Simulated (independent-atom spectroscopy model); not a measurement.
**Ta: photoelectron survey**

Material: Ta, density 16.65 g/cm³ (nominal value). Peak areas are calculated for a homogeneous solid (computed cross sections, dipole angular factors, TPP-2M paths, tabulated binding energies of the elements, no chemical shifts). The TPP-2M gap parameter is set to 0, which shortens the paths if the solid is an insulator. Listed are full shells bound by more than 14 eV, with kinetic energy above 150 eV and area above 1 % of the strongest (a doublet is listed only if both partners pass the cuts on binding and kinetic energy, and then whole if its stronger partner passes 1 %); Auger lines and the 2s levels of N, O and F are left out, and shallow levels are bands in real solids.

Conditions: photon energy 1486.7 eV, 54.7° between source and analyser.

```
binding energy (eV)  assignment  relative intensity
               21.6    Ta 4f7/2                57.6
               23.5    Ta 4f5/2                45.4
               32.7    Ta 5p3/2                 9.1
               42.2    Ta 5p1/2                 4.1
               69.7       Ta 5s                 4.3
              226.4    Ta 4d5/2               100.0
              237.9    Ta 4d3/2                68.8
              400.9    Ta 4p3/2                49.2
              463.4    Ta 4p1/2                19.4
              563.4       Ta 4s                15.7
```
